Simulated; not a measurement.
A starting guess for ZnO:

```xyz
4
Lattice="3.1375 0.0000 0.0000 -1.5688 2.7172 0.0000 0.0000 0.0000 5.1385" Properties=species:S:1:pos:R:3 pbc="T T T"
Zn     1.5688     0.9057     0.0000
Zn     0.0000     1.8114     2.5693
O      1.5688     0.9057     3.2126
O      0.0000     1.8114     0.6433
```

### Question
What pressure and largest force component does PBE in a plane-wave PAW code find here?

### Answer
19.8 GPa and 0.01 eV/Å.

### Question
Cell and atoms are relaxed under the start's symmetry. What changes?

### Answer
The volume grows by 12.5 % and the energy changes by -77 meV/atom; space group P6_3mc. Structure at the end of this first relaxation, on a 9×9×5 k-mesh:
```xyz
4
Lattice="3.2792 0.0000 0.0000 -1.6396 2.8399 0.0000 0.0000 0.0000 5.2938" Properties=species:S:1:pos:R:3 pbc="T T T"
Zn     1.6396     0.9466     0.0112
Zn     0.0000     1.8932     2.6581
O      1.6396     0.9466     3.2985
O      0.0000     1.8932     0.6516
```

Symmetry was held in the PBE relaxation.

Potentials: the later of the program's two PAW sets.
